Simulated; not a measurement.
In (diamond, Fd-3m), a = 6.566 Å, b = 6.566 Å, c = 6.566 Å, α = 90.00°, β = 90.00°, γ = 90.00°; the cell used has 2 atoms.

Relaxed with PBEsol.

Decompose the optical modes at the zone centre into irreducible representations, and say which are infrared and Raman allowed.

Point group m-3m: Γ_opt = T2g. Infrared: none. Raman: T2g.

Assign frequencies (DFPT, PBEsol (plane waves, PAW)).

T2g 126 cm⁻¹.

The start of the workflow was typed in or built on a structure type; neither database checked (COD, Materials Project) lists it. It is not the phase usual at ambient conditions (space group No. 139). Symmetry was held in the PBEsol relaxation. At this level the phase is mechanically unstable. The volume moved by -16 % from the start of the relaxation. As this level gives no gap, phonon frequencies hold no LO–TO term and depend on the k-mesh and smearing (Fermi–Dirac, 0.1 eV here).

Potentials: the earlier of the program's two PAW sets. The files were generated under PBE; for other functionals the program regenerates the frozen cores, and for LDA and PBEsol the local potential too.
